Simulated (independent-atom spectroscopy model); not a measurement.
ZnCuSe₂O₆: X-ray fluorescence

Material: ZnCuSe₂O₆, density 5.281 g/cm³ (from a DFT-relaxed cell). Calculated with the Sherman equation for a thick sample under monochromatic light: primary fluorescence only, ideal detector. Only a fixed set of main lines is modelled (Kα, Kβ; from Sc Lℓ, Lη, Lα, Lβ1-4,6,15, Lγ1-3; from Gd Mα and Mβ, which are rough), and Siegbahn partners within 80 eV are merged at their weighted mean. Lines under 1 keV or 0.3 % are left out.

Conditions: 17.479 keV photons, incidence 30°, take-off 60° from the surface.

```
energy (keV)  assignment  relative intensity  depth (μm)
       8.041    Cu Kα1,2                25.1          12
       8.631    Zn Kα1,2                32.5          13
       8.905    Cu Kβ1,3                 3.7          14
       9.572    Zn Kβ1,3                 3.7          11
      11.208    Se Kα1,2               100.0          11
      12.494    Se Kβ1,3                17.0          12
      12.652      Se Kβ2                0.95          12
```

The depth is the 1/e sampling depth of each line in this geometry.

No peak is listed for O: its lines are not excited, lie outside the range or fall under the cut.
